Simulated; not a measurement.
LaC$_{2}$:
```cif
data_C2La
_chemical_formula_sum 'La1 C2'
_space_group_name_H-M_alt 'P 1'
_space_group_IT_number 1
_cell_length_a 4.26967
_cell_length_b 4.26967
_cell_length_c 4.26967
_cell_angle_alpha 125.788
_cell_angle_beta 125.788
_cell_angle_gamma 80.237
loop_
_space_group_symop_operation_xyz
  'x, y, z'
loop_
_atom_site_label
_atom_site_type_symbol
_atom_site_fract_x
_atom_site_fract_y
_atom_site_fract_z
_atom_site_occupancy
La1 La 0.00000 0.00000 0.00000 1
C1 C 0.40093 0.40093 0.00000 1
C2 C 0.59907 0.59907 0.00000 1
```

Relaxed with PBEsol.

**Question.** Decompose the optical modes at the zone centre into irreducible representations, and say which are infrared and Raman allowed.

**Answer.** Point group 4/mmm: Γ_opt = A1g + A2u + Eg + Eu. Infrared: A2u, Eu. Raman: A1g, Eg.

**Question.** Assign frequencies (DFPT, plane-wave PAW PBEsol).

**Answer.** Eu 288, A2u 337, Eg 358, A1g 1657 cm⁻¹.

Space group I4/mmm (MoSi2 or CaC2 type). The workflow started from a Materials Project entry (that database holds measured and hypothetical structures alike); the Crystallography Open Database files this formula in space group No. 139, but the cells were not matched. Whether it is the stable phase at ambient conditions was not checked. The cell was relaxed with PBEsol under the symmetry of its start; whether a distortion lowers the energy is not shown. As this level gives no gap, phonon frequencies hold no LO–TO term and depend on the k-mesh and smearing (Fermi–Dirac, 0.1 eV here). Spin–orbit coupling is left out wherever it is not named.

Potentials: the later of the program's two PAW sets.
